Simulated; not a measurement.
Question: MoP in space group P-6m2 (No. 187; Mo on 1a, P on 1d) is relaxed with PBE in a plane-wave PAW code. What lattice parameters of the conventional cell result?

Answer: a = 3.241 Å, c = 3.194 Å.

Question: Is it a metal or does it have a gap at this level?

Answer: No gap at this level.

The cell was relaxed with PBE under the symmetry of its start. No spin polarisation was allowed. Spin–orbit coupling is left out wherever it is not named.

Potentials: the later of the program's two PAW sets.
